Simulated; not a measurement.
According to plane-wave PAW PBE, CoMo in the L1₀ or tetragonal B2 structure (P4/mmm) relaxes to a = 2.642 Å, c = 3.706 Å. Co has 12 nearest neighbours from 2.63 Å (cuboctahedral); Mo has 12 nearest neighbours from 2.63 Å (cuboctahedral). Against the elements it lies at 0.023 eV/atom, with no fitted shifts.

Electronic character: metallic (no gap). Gap from PBE with spin–orbit coupling: none (metallic). The magnetic state found is non-magnetic (starting moments vanished).

An equation-of-state fit gives a bulk modulus of 256 GPa.

The start of the workflow was typed in or built on a structure type; neither database checked (COD, Materials Project) lists it. Its standing as an ambient phase is unchecked. The cell was relaxed with PBE under the symmetry of its start; whether a distortion lowers the energy is not shown. The workflow began spin-polarised and lost its moments. Axis ratios of metals converge slowly with the k-mesh, so a and c are less sure than the volume. The references are the lowest solids computed at this level, not always the standard phases. Scalar-relativistic: spin–orbit coupling is off unless named, which matters more the heavier the elements.

Potentials: the later of the program's two PAW sets.
